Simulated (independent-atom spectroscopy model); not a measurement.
# Al₃Ru₂: neutron scattering length density

Material: Al₃Ru₂, density 6.946 g/cm³ (from a DFT-relaxed cell). Calculated from tabulated bound coherent scattering lengths (real part) and cross sections, with absorption scaled as 1/v; nuclear scattering only.

Input settings:

```yaml
task: "neutron"
elements: ["Al", "Ru"]
counts: [3, 2]
density: 6.946   # g/cm^3
wavelength: 6.0   # A
hydrogen: "none present"
```

Wavelength 6 Å.

```
Scattering length density                                : 3.60 × 10⁻⁶ Å⁻²
Critical q                                               : 0.0135 Å⁻¹
Absorption coefficient                                   : 0.287 cm⁻¹
Incoherent coefficient                                   : 0.0122 cm⁻¹
N × coherent cross section (no crystal structure)        : 0.250 cm⁻¹
1/e length, absorption and incoherent                    : 33.5 mm
X-ray scattering length density at Cu Kα (rₑNΣf₁, Henke) : 53.2 × 10⁻⁶ Å⁻²
```
